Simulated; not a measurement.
Input for the program (plane-wave DFT, PAW):

```yaml
crystal:
  lattice:
    - [0.0, 3.1606917432, 3.1606917432]
    - [3.1606917432, 0.0, 3.1606917432]
    - [3.1606917432, 3.1606917432, 0.0]
  atoms:
    - { symbol: Ac, position: [0.5, 0.5, 0.5] }
    - { symbol: Se, position: [0.0, 0.0, 0.0] }
basis:
  ecutwfc: 600
  ecutrho_ratio: 5
kpoints:
  mp_grid: { grid: [12, 12, 12] }
hamiltonian:
  xc: pbe
scf:
  occupations: { method: gaussian, width: 0.1 }
output:
  forces: true
  stress: true
  eigenvalues: true
```

Run as
```bash
dft run input.yaml --threads 2 --pin off --max-ram 5632MiB --backend cpu --events-out ev --progress --plain --runs-dir out
```

These are results of DFT PBE, scalar-relativistic, plane waves, PAW, not measurements.

From the run's log, abridged (final results; tables in files aren't shown):

```
SCF 1 converged in 9 iterations: F = -21507.401489 eV  dr2 = 2.82e-9
SCF converged after 9 iterations
Free energy (F): -21507.401489 eV
Harris-Foulkes:  -21507.401489 eV  (|F-HF|=2.22e-9)
Internal energy: -21507.396425 eV  (E = F + TS)
E sigma→0 (E₀):  -21507.398957 eV
Entropy (-TS):   -0.005064 eV (-2.532 meV/atom)
Fermi energy:    13.399932 eV
--- Per-component energies (eV) ---
  E_band       = -963.791788
  E_kinetic    = 516.727688
  E_local      = -5623.695815  (includes V_loc(G=0)·N_el)
  E_nonlocal   = 34.628660
  E_hartree    = 2324.528779
  E_xc         = -723.437439
  E_vxc        = -322.542596  (∫ρ·V_xc dr)
  E_paw        = -13562.359433  (= ΣΔE_a)
  E_vpaw       = -217.966989  (= ΣTr[D̂ρ^β])
  E_aug_tail   = 0.000650  (compensation charges beyond the density's cutoff)
  E_ewald      = -4473.789513
  E_smearing   = -0.005064  (= −TS)
--- Forces (eV/Å), atoms counted from 1 ---
  atom   1  Ac     0.00000000     0.00000000     0.00000000
  atom   2  Se     0.00000000     0.00000000     0.00000000
--- Stress (GPa, compression-positive) ---
       -0.177179       0.000000       0.000000
        0.000000      -0.177179       0.000000
        0.000000       0.000000      -0.177179
  P = ⅓ Tr σ = -0.1772 GPa (-1.772 kbar)
--- Band table (eV; the first three rows of 72) ---
  k-point 0: bands = ["-61.8329", "-61.8329", "-61.8268", "-61.8268", "-61.8268", "-35.2278", "-35.2278", "-35.2198", "-35.2198", "-35.2198", "-22.6387", "-2.2495", "-2.2495", "-2.2495", "-0.8742", "10.1326", "10.1326", "10.1326", "13.1158", "13.5729", "13.5729", "13.5729", "14.6373"]
  k-point 1: bands = ["-61.8329", "-61.8329", "-61.8268", "-61.8268", "-61.8268", "-35.2278", "-35.2278", "-35.2198", "-35.2198", "-35.2198", "-22.6370", "-2.3924", "-2.2522", "-2.2522", "-0.7128", "9.8268", "10.0082", "10.0082", "13.4242", "13.6257", "13.6755", "13.6755", "14.8649"]
  k-point 2: bands = ["-61.8329", "-61.8329", "-61.8268", "-61.8268", "-61.8268", "-35.2278", "-35.2278", "-35.2198", "-35.2197", "-35.2197", "-22.6325", "-2.6871", "-2.2594", "-2.2594", "-0.3665", "9.1992", "9.7125", "9.7125", "13.4739", "13.9685", "13.9685", "14.4765", "15.4669"]
```

Self-consistency was reached.

Time: 7.3 s on 2 threads of Arm Neoverse V1, on a shared host, peak memory 0.54 GiB.

Spin-orbit coupling is left out, which matters for the bands of heavy elements. Spin polarisation was left out, and a magnetic state may lie lower. The rocksalt structure is a prototype's; whether AcSe takes it wasn't checked.
